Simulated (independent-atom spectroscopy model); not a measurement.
Calculated thin-foil intensities (RBEB ionisation, xraylib yields and rates) for an ideal detector. Only a fixed set of main lines is modelled (Kα, Kβ; from Sc Lℓ, Lη, Lα, Lβ1-4,6,15, Lγ1-3; from Gd Mα and Mβ, which are rough), and Siegbahn partners within 80 eV are merged at their weighted mean. Lines under 0.5 % are left out. Conditions: 120 keV beam, spectrum up to 20 keV.

Task: Every element of the compound shows at least one peak. Which elements are present, and in what ratio?

```csv
energy (keV),relative intensity
0.392,43.9
1.582,4.0
1.649,1.5
1.806,100.0
1.872,42.9
1.902,0.59
1.943,5.9
2.196,0.75
3.045,0.85
3.443,22.7
3.663,9.6
3.734,4.0
3.905,2.7
4.132,1.2
4.376,0.79
14.142,50.5
15.832,8.0
16.085,1.0
```

In this model the signal per atom, relative to the largest, is 0.439 for the peak at 0.392, 1.00 for the peak at 1.806, 0.909 for the peak at 3.443.

Result: Sr₄SnN₄. Assignments: 0.392 N Kα1,2, 1.582 Sr Lℓ, 1.649 Sr Lη, 1.806 Sr Lα1,2, 1.872 Sr Lβ1, 1.902 Sr Lβ6, 1.943 Sr Lβ3,4, 2.196 Sr Lγ2,3, 3.045 Sn Lℓ, 3.443 Sn Lα1,2, 3.663 Sn Lβ1, 3.734 Sn Lβ3,4, 3.905 Sn Lβ2,15, 4.132 Sn Lγ1, 4.376 Sn Lγ2,3, 14.142 Sr Kα1,2, 15.832 Sr Kβ1,3, 16.085 Sr Kβ2. Intensity over signal per atom gives N 43.9/0.439 ≈ 100, Sr 100.0/1.00 ≈ 100, Sn 22.7/0.909 ≈ 25, in the ratio 4 : 4 : 1.
